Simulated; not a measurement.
C (space group P6/mmm)

```yaml
crystal:
  lattice:
    - [2.44481, 0.00000, 0.00000]
    - [-1.22241, 2.11727, 0.00000]
    - [0.00000, 0.00000, 20.08256]
  atoms:
    - { symbol: C, position: [0.66667, 0.33333, 0.00000] }
    - { symbol: C, position: [0.33333, 0.66667, 0.00000] }
```

The slice is a (0001) plane (indices of the conventional cell) through the point (0.333, 0.667, 0.000) (fractional), spanned by u = [110] and v = [1 -1 0] in vectors of this cell: u (2.44 Å) and v (4.23 Å, at 90° to u). It covers one period; positions are fractions (u, v).

These are LDA (plane waves to 420 eV, PAW, scalar-relativistic) values and carry that method's errors. k mesh 15×15×2. Inside the PAW spheres the values are not all-electron values, and peaks at nuclei hang on which shells count as valence. C was relaxed with its symmetry unable to fall. The cell holds a single flat sheet of graphene, repeated every 20.08 Å with vacuum between the sheets.

Q: What is the valence density on the shortest C–C line in this plane (1.41 Å), at its midpoint?

A: 2.06 e/Å³.

Q: The ELF has a maximum in the middle third of the C–C line. Where, and how high?

A: 0.94, 0.7 Å from C.

Q: Predict the map of the electrostatic potential energy of an electron, from the cell's mean on the slice.

A: 
```
|xxxxxx    xxxxxx    xxxx|
|xxxxxx  xxxxxxxxxx  xxxx|
|        xxxxxxxxxx      |
|----    xxxxxxxxxx    --|
|%%##==  xxxxxxxxxx  ==##|
|@@@@##::    xx    ::##@@|
|@@@@##--          --##@@|
|%%%%++  xxxxxxxxxx  ++%%|
|++++::  xxxxxxxxxx  ::++|
|        xxxxxxxxxx      |
|xxxx    xxxxxxxxxx    xx|
|xxxxxx  xxxxxxxxxx  xxxx|
|xxxxxx              xxxx|
|xxxxxx    ------    xxxx|
|xxxxxx  ==##%%##==  xxxx|
|xx    ::##@@@@@@##::    |
|      --##@@@@@@##--    |
|xxxxxx  ++%%%%%%++  xxxx|
|xxxxxx  ::++++++::  xxxx|
|xxxxxx              xxxx|
```
Scale: ten equal steps from -11.00 (start of ' ') to -2.58 (end of '@'), in the order ' .:-=+*#%@'. Values: electrostatic potential energy of an electron, from the cell's mean, in eV. The map has 12 points along u (two characters each, u = 0 at the left) and 20 along v (v = 0 in the bottom row). Points within 0.6 Å of a nucleus are blanked (x), as the pseudised field means little there. Values under -11 eV are set to -11. The zero, the cell's mean, hangs on the PAW cores and on the thickness of the vacuum.
